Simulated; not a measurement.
An unnamed-code run. Input:

Unnamed-code input:
```yaml
crystal:
  lattice:
    - [2.6881839294, 0.0, 0.0]
    - [-1.3440919647, 2.3280355729, 0.0]
    - [0.0, 0.0, 4.7872944794]
  atoms:
    - { symbol: Zn, position: [0.3333333333, 0.6666666667, 0.25] }
    - { symbol: Zn, position: [0.6666666667, 0.3333333333, 0.75] }
kpoints:
  mp_grid: { grid: [17, 17, 9] }
  band_path:
    path:
      - [[0.0, 0.0, 0.0], [0.5, 0.0, 0.0], [0.3333333333, 0.3333333333, 0.0], [0.0, 0.0, 0.0], [0.0, 0.0, 0.5], [0.5, 0.0, 0.5], [0.3333333333, 0.3333333333, 0.5], [0.0, 0.0, 0.5]]  # Γ-M-K-Γ-A-L-H-A
      - [[0.5, 0.0, 0.5], [0.5, 0.0, 0.0]]  # L-M
      - [[0.3333333333, 0.3333333333, 0.5], [0.3333333333, 0.3333333333, 0.0]]  # H-K
    npoints: 12
basis: { xc_grid: 2 }
hamiltonian:
  xc: pbe
  pseudopotentials: { paw: { folder: ./paw }, kind: paw }
scf:
  n_extra_bands: 8
  convergence: { dr2_threshold: 0.0000000001 }
  occupations: { method: gaussian, width: 0.1 }
checkpoint: { write: metal.run }
output:
  forces: true
  stress: true
  eigenvalues: true
  cutoff_correction: 700 eV
  dos:
    e_range: [-15.0, 12.0]
    de: 0.05
    nscf_kmesh: { grid: [26, 26, 13] }
    projected: { site_lists: { cell: [Zn] } }
```

Output (shortened):

```
Pseudopotentials: kind: paw
Pseudopotential: Zn, paw, valence charge 12
Functional definition: PBE
Crystal: 2 atoms, lattice volume = 29.960 Å³
Basis set: ecut = 420 eV, 597 PW (Γ), exchange–correlation on 36×36×64 points (8 copies of the dense FFT grid, shifted against one another)
Bands: 20, of which v1, the nominal top of the filled ones, is band 12 counted from 1 (11 counted from 0)
Symmetry: 24 space group operations
Space group: P63/mmc (ITA 194), of the structure as read, at distance tolerance 3.1e-5 Å
k-points: 165 of 2601
Initial density: superposition of atomic densities (chi_scale 0.1, normalization cell)
Initial wavefunctions: pseudopotential atomic-orbital guess
Eigensolver: davidson
Functional: x = pbe(κ = 0.804, μ = 0.2195149727645171), c = pbe(β = 0.06672455060314922)
SCF iter   1: F=—  HF=-6638.269786 eV  |F-HF|=—  |Δ(HF+E_count)|=         —  Δρ=5.60e-2  dr2=7.64e-1  ethr=3.10e-3  ⟨swp⟩=5.9  Hψ=18382  notcnv=0  defer=73
all-band conjugate gradients solve this SCF's bands
preconditioner: auto → none
SCF iter   2: F=—  HF=-6638.088893 eV  |F-HF|=—  |Δ(HF+E_count)|=   1.81e-1  Δρ=2.25e-2  dr2=7.98e-2  ethr=3.10e-3  ⟨swp⟩=2.4  Hψ=7216  notcnv=0  defer=398
SCF iter   3: F=—  HF=-6638.054800 eV  |F-HF|=—  |Δ(HF+E_count)|=   3.41e-2  Δρ=1.02e-2  dr2=2.23e-2  ethr=3.33e-4  ⟨swp⟩=2.0  Hψ=7116  notcnv=0  defer=395
SCF iter   4: F=—  HF=-6638.055265 eV  |F-HF|=—  |Δ(HF+E_count)|=   4.66e-4  Δρ=5.08e-3  dr2=2.37e-3  ethr=9.31e-5  ⟨swp⟩=2.6  Hψ=5232  notcnv=0  defer=395
SCF iter   5: F=—  HF=-6638.056087 eV  |F-HF|=—  |Δ(HF+E_count)|=   8.22e-4  Δρ=8.86e-4  dr2=8.73e-5  ethr=9.88e-6  ⟨swp⟩=2.0  Hψ=4639  notcnv=0  defer=395
SCF iter   6: F=—  HF=-6638.056101 eV  |F-HF|=—  |Δ(HF+E_count)|=   1.44e-5  Δρ=1.20e-4  dr2=1.63e-6  ethr=3.64e-7  ⟨swp⟩=2.0  Hψ=4865  notcnv=0  defer=395
SCF iter   7: F=—  HF=-6638.056102 eV  |F-HF|=—  |Δ(HF+E_count)|=   9.52e-8  Δρ=7.13e-6  dr2=6.12e-9  ethr=6.78e-9  ⟨swp⟩=2.0  Hψ=4817  notcnv=0  defer=395
SCF iter   8: F=-6638.056102 eV  HF=-6638.056102 eV  |F-HF|=6.37e-12  |Δ(HF+E_count)|=   1.49e-9  Δρ=2.81e-7  dr2=1.08e-11  ethr=1.00e-12  ⟨swp⟩=9.5  Hψ=18439  notcnv=0
SCF 1 converged in 8 iterations: F = -6638.056102 eV  dr2 = 1.08e-11
NSCF: frozen V_eff on 111 k-points
NSCF: frozen V_eff on 490 k-points
SCF converged after 8 iterations
Free energy (F): -6638.056102 eV
Harris-Foulkes:  -6638.056102 eV  (|F-HF|=6.37e-12)
Internal energy: -6638.053908 eV  (E = F + TS)
E sigma→0 (E₀):  -6638.055005 eV
Entropy (-TS):   -0.002193 eV (-1.097 meV/atom)
Estimated correction to a cutoff of 700 eV: -0.006557 eV
Fermi energy:    11.295895 eV
--- Per-component energies (eV) ---
  E_band       = 101.176116
  E_kinetic    = 294.488771
  E_local      = -3491.123146  (includes V_loc(G=0)·N_el)
  E_nonlocal   = 1634.097462
  E_hartree    = 1300.236469
  E_xc         = -157.318457
  E_vxc        = -102.697049  (∫ρ·V_xc dr)
  E_paw        = -3791.761164  (= ΣΔE_a)
  E_vpaw       = -834.062369  (= ΣTr[D̂ρ^β])
  E_aug_tail   = -0.000537  (compensation charges beyond the density's cutoff)
  E_ewald      = -2426.673307
  E_smearing   = -0.002193  (= −TS)
  E_closure    =  0.000000  (closes the sum)
  Σ components = -6638.056102   (vs F -6638.056102, Δ=0.00e0)
  [band-id]    e_kinetic+e_local+e_nonlocal+2·e_hartree+e_vxc+e_vpaw+e_augmentation_tail = 101.176070   (vs E_band 101.176116, Δ=-4.59e-5)
--- Forces (eV/Å), atoms counted from 1 ---
  atom   1  Zn     0.00000000     0.00000000     0.00000000
  atom   2  Zn     0.00000000     0.00000000     0.00000000
  max |Σ_I F_I| component: 3.70e-17 eV/Å
--- Stress (GPa, compression-positive) ---
       -0.001536       0.000000       0.000000
        0.000000      -0.001536       0.000000
        0.000000       0.000000       0.005744
  P = ⅓ Tr σ = 0.0009 GPa (0.009 kbar)
  The stress holds the Pulay correction. Without it, at fixed plane waves, as pw.x and ABINIT print it: P = -0.1336 GPa
  The stress includes an estimate of the error left by incomplete SCF convergence (largest component 0.0000 GPa).
--- Band table (eV; the first three rows and the last of 165) ---
  k-point 0: bands = ["0.6967", "2.6514", "3.3673", "3.5489", "3.5489", "3.6114", "3.6114", "3.8816", "3.8816", "4.1425", "4.1425", "7.7124", "8.7007", "26.3301", "27.9210", "27.9210", "29.2109", "29.6330", "29.6330", "30.2122"]
  k-point 1: bands = ["0.7787", "2.6469", "3.3657", "3.5462", "3.5462", "3.6065", "3.6065", "3.8941", "3.8941", "4.1378", "4.1378", "6.6894", "9.8942", "24.8433", "28.0021", "28.0021", "29.5468", "29.6645", "29.6645", "30.9163"]
  k-point 2: bands = ["1.0201", "2.6236", "3.3659", "3.5412", "3.5412", "3.5931", "3.5931", "3.9272", "3.9272", "4.1232", "4.1232", "5.4789", "11.6246", "22.4741", "28.2401", "28.2401", "29.6903", "29.7343", "29.7343", "30.7564"]
  k-point 164: bands = ["3.2107", "3.2324", "3.3658", "3.3869", "3.5638", "3.5963", "3.7843", "3.8106", "4.1434", "4.1563", "11.4792", "11.5880", "12.6244", "12.8400", "13.6450", "14.3056", "23.2852", "23.5755", "25.5895", "27.2064"]
  band table: 20 of 20 bands, residual norms ≤ 1.0e-3 eV
```

Cost: very roughly 13 core-seconds on shared cores.

Space group P6_3/mmc (hcp (Mg type)). Symmetry was held in the PBE relaxation. Axis ratios of metals converge slowly with the k-mesh, so a and c are less sure than the volume.

Potentials: the earlier of the program's two PAW sets.

The unnamed code is a plane-wave DFT program.
